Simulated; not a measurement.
Li (bcc (W type), space group No. 229) under volume change, the unnamed program at the PBEsol level (PAW), shape and atoms relaxed at each volume.

```
V (Å³/atom)  E − E(relaxed) (meV/atom)  P (GPa)
-----------  -------------------------  -------
18.419                             8.0     1.51
19.026                             3.4     0.94
19.633                             0.8     0.44
20.241                             0.0     0.00
20.848                             0.8    -0.39
21.455                             2.9    -0.73
22.062                             6.2    -1.02
```

Problem. What does a third-order Birch–Murnaghan fit give for V₀, B₀ and B′?

Solution. V₀ = 20.24 Å³/atom, B₀ = 13.7 GPa, B′ = 3.3.

Space group Im-3m (bcc (W type)). The cell was relaxed with PBEsol under the symmetry of its start.

Potentials: the earlier of the program's two PAW sets. The files were generated under PBE; for other functionals the program regenerates the frozen cores, and for LDA and PBEsol the local potential too.
